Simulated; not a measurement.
An input:

Input:
```yaml
crystal:
  lattice:
    - [-1.6593449227, 1.6593449227, 4.0963143454]
    - [1.6593449227, -1.6593449227, 4.0963143454]
    - [1.6593449227, 1.6593449227, -4.0963143454]
  atoms:
    - { symbol: Ge, position: [0.6616828218, 0.6616828218, 0.0] }
    - { symbol: Ge, position: [0.3383171782, 0.3383171782, 0.0] }
    - { symbol: Mo, position: [0.0, 0.0, 0.0] }
kpoints:
  mp_grid: { grid: [17, 17, 17] }
hamiltonian:
  xc: r2scan
  pseudopotentials: { kind: paw }
scf:
  occupations: { method: gaussian, width: 0.05 }
relax:
  f_tol: 0.01
  max_steps: 60
  cell: { stress_tol: 0.015 }
output: { eigenvalues: true }
```

Task: How many symmetry operations and irreducible k-points will the run report?

Result: 16 operations, 405 of 4913 k-points.

Task: With a cutoff of 500 eV, how many plane waves at Γ?

Result: 1123.

It took about 4 core-minutes (a rough figure) on shared server cores.

Space group I4/mmm (MoSi2 or CaC2 type). The first step of the workflow began from a Materials Project structure, measured or hypothetical; the Crystallography Open Database copy checked does not list it. COD files the formula under space group No. 62, so this cell is another polymorph or a model. Whether it is the stable phase at ambient conditions was not checked. Symmetry was held in the r²SCAN relaxation; whether a distortion lowers the energy is not shown. The run is not spin-polarised.

Potentials: the later of the program's two PAW sets.

The program is a plane-wave DFT code.
